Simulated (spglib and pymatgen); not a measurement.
```yaml
crystal:
  lattice:
    - [0.00000, 3.09633, 3.09633]
    - [3.09633, 0.00000, 3.09633]
    - [3.09633, 3.09633, 0.00000]
  atoms:
    - { symbol: Hg, position: [0.00000, 0.00000, 0.00000] }
    - { symbol: Se, position: [0.25000, 0.25000, 0.25000] }
```

Q: Compute the reciprocal basis b1, b2, b3 (a_i·b_j = 2π δ_ij).

A: rows in 1/Å:
```
-1.0146   1.0146   1.0146
 1.0146  -1.0146   1.0146
 1.0146   1.0146  -1.0146
```

Zone volume 4.178 Å⁻³.

Q: How many irreducible k-points remain of a Γ-centred 10×10×10 mesh, with time reversal?

A: 47 of 1000.

The structure is the DFT-relaxed one (GGA, GGA+U or r2SCAN) of Materials Project entry mp-820. Analysis: spglib and pymatgen, 0.01 Å.
